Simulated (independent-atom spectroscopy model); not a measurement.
**Angle-resolved photoemission from 7 nm B₄C on SiO₂**

Simulated: angle-resolved photoelectron peak ratio of a uniform film on a substrate, with effective attenuation lengths from TPP-2M inelastic mean free paths (nominal band gaps) corrected for elastic scattering by the single-scattering albedo, Dirac-Hartree-Slater cross sections, magic-angle geometry in the dipole approximation. Angles are from the surface normal. Film B₄C (2.3 g/cm³) on SiO₂ (2.2 g/cm³), photon energy 9251.7 eV, peaks B 1s (film) and Si 1s (substrate).

Attenuation lengths: 15.4 nm for the film peak in the film, 13.0 nm for the substrate peak in the film and 15.2 nm in the substrate.

The ratio is R = R∞·[1 − exp(−d/(L_f cos θ))]/exp(−d/(L_s cos θ)), with L_f and L_s the first two lengths and R∞ = 0.05624 the ratio of the bulk signals, which holds the third.

```tsv
emission angle (°)	film/substrate ratio
0	0.0352
10	0.0359
20	0.0382
30	0.0428
40	0.0508
45	0.0571
50	0.0659
55	0.0788
```
